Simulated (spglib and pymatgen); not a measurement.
Space group Pm-3m (No. 221); a = b = c = 5.7087 Å, α = β = γ = 90.00°

```json
[
 {"atom": "Cs", "site": "1a", "symmetry": "m-3m", "x": "0.0000", "y": "0.0000", "z": "0.0000"},
 {"atom": "Ca", "site": "1b", "symmetry": "m-3m", "x": "0.5000", "y": "0.5000", "z": "0.5000"},
 {"atom": "Br", "site": "3c", "symmetry": "4/mm.m", "x": "0.0000", "y": "0.5000", "z": "0.5000"}
]
```

Task: List all atoms of the conventional cell.

Result: 5 atoms, in fractional coordinates:

```csv
atom,x,y,z
Cs,0.0000,0.0000,0.0000
Ca,0.5000,0.5000,0.5000
Br,0.0000,0.5000,0.5000
Br,0.5000,0.0000,0.5000
Br,0.5000,0.5000,0.0000
```

Structure: Materials Project mp-30056, relaxed with DFT. By spglib and pymatgen, symprec 0.01 Å.
